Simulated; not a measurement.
YAs:
```cif
data_AsY
_chemical_formula_sum 'Y1 As1'
_space_group_name_H-M_alt 'P 1'
_space_group_IT_number 1
_cell_length_a 4.11910
_cell_length_b 4.11910
_cell_length_c 4.11910
_cell_angle_alpha 60.000
_cell_angle_beta 60.000
_cell_angle_gamma 60.000
loop_
_space_group_symop_operation_xyz
  'x, y, z'
loop_
_atom_site_label
_atom_site_type_symbol
_atom_site_fract_x
_atom_site_fract_y
_atom_site_fract_z
_atom_site_occupancy
Y1 Y 0.50000 0.50000 0.50000 1
As1 As 0.00000 0.00000 0.00000 1
```

Relaxed with PBE.

Task: Which orbitals make up the states near the Fermi level in plane-wave PAW PBE?

Result: Within 0.5 eV of the Fermi level: Y 4d 49 %, As 4p 48 %. Projections are on Löwdin-orthogonalised atomic valence shells; empty p or d shells of many metals are not among them.

Task: Tabulate the density of states.

Result: States/eV per cell of 2 atoms, in 0.25 eV bins, energy from the Fermi level.

```tsv
E (eV)	total	Y 4d	As 4p	Y 5s
-7.85	0.00	0.00	0.00	0.00
-7.60	0.00	0.00	0.00	0.00
-7.35	0.00	0.00	0.00	0.00
-7.10	0.00	0.00	0.00	0.00
-6.85	0.00	0.00	0.00	0.00
-6.60	0.00	0.00	0.00	0.00
-6.35	0.00	0.00	0.00	0.00
-6.10	0.00	0.00	0.00	0.00
-5.85	0.00	0.00	0.00	0.00
-5.60	0.00	0.00	0.00	0.00
-5.35	0.00	0.00	0.00	0.00
-5.10	0.00	0.00	0.00	0.00
-4.85	0.00	0.00	0.00	0.00
-4.60	0.00	0.00	0.00	0.00
-4.35	0.00	0.00	0.00	0.00
-4.10	0.28	0.08	0.16	0.04
-3.85	0.57	0.15	0.32	0.08
-3.60	0.99	0.24	0.58	0.13
-3.35	1.57	0.36	0.94	0.20
-3.10	1.82	0.36	1.18	0.21
-2.85	1.46	0.24	1.05	0.11
-2.60	0.62	0.12	0.43	0.03
-2.35	1.44	0.36	0.99	0.02
-2.10	2.46	0.77	1.59	0.02
-1.85	4.35	1.59	2.66	0.02
-1.60	2.96	1.03	1.86	0.01
-1.35	1.99	0.64	1.30	0.01
-1.10	1.49	0.43	1.02	0.01
-0.85	1.07	0.26	0.77	0.00
-0.60	0.46	0.13	0.31	0.00
-0.35	0.25	0.08	0.17	0.00
-0.10	0.20	0.09	0.11	0.00
0.15	0.21	0.12	0.08	0.00
0.40	0.25	0.18	0.06	0.00
0.65	0.35	0.26	0.07	0.00
0.90	0.46	0.35	0.09	0.00
1.15	0.60	0.46	0.10	0.01
1.40	0.80	0.64	0.11	0.01
1.65	0.94	0.75	0.12	0.02
1.90	1.08	0.86	0.13	0.03
2.15	1.24	0.99	0.13	0.04
2.40	1.51	1.22	0.14	0.05
2.65	1.69	1.38	0.13	0.06
2.90	1.92	1.57	0.13	0.07
3.15	2.17	1.77	0.15	0.09
3.40	2.84	2.34	0.19	0.12
3.65	3.32	2.69	0.24	0.20
3.90	4.04	3.11	0.32	0.37
4.15	2.96	2.22	0.27	0.30
4.40	3.42	2.68	0.36	0.17
4.65	1.95	1.06	0.30	0.23
```

Space group Fm-3m (rock salt). The workflow started from an entry of the Crystallography Open Database (COD). Whether it is the stable phase at ambient conditions was not checked. The cell was relaxed with PBE under the symmetry of its start; whether a distortion lowers the energy is not shown. The run is not spin-polarised. Scalar-relativistic: spin–orbit coupling is off unless named, which matters more the heavier the elements.

Potentials: the later of the program's two PAW sets.
